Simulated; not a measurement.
SiO2 in space group P4_12_12 (No. 92; Si on 4a, O on 8b) at seven volumes, HSE06 (plane waves, PAW), shape and atoms relaxed at each. One row is withheld.

```csv
V (Å³/atom),P (GPa),gap on the k-mesh (eV)
13.772,1.64,7.61
14.226,1.03,7.54
14.680,0.45,7.47
15.134,0.02,7.40
15.588,-0.42,7.33
16.042,-0.75,7.27
16.496,?,?
```

Fit the shown pressures and predict the withheld one.

P = (3/2)B₀(x^(7/2) − x^(5/2))[1 + (3/4)(B′ − 4)(x − 1)] with x = (V₀/V)^(2/3). Least squares on the six rows gives V₀ = 15.135 Å³/atom, B₀ = 14.5 GPa, B′ = 3.86. At V = 16.496, x = 0.9442 and P = -1.06 GPa. The run itself gave -1.21 GPa. The pressures change in uneven steps from row to row, so B′ is only loosely fixed. These rows alone don't tell whether the miss comes from numerical scatter or from a real stiffening of the framework as its tetrahedra rotate on expansion, which a smooth equation of state fitted at smaller volumes would not foresee.

Do the same for the gap.

A parabola in y = ln(V/V₀) gives E_g = 7.40 + (-2.3)y + (0)y² eV; at y = 0.0861 that is 7.20 eV. The run gave 7.21 eV.

The cell was relaxed with HSE06 under the symmetry of its start.

Potentials: the later of the program's two PAW sets.
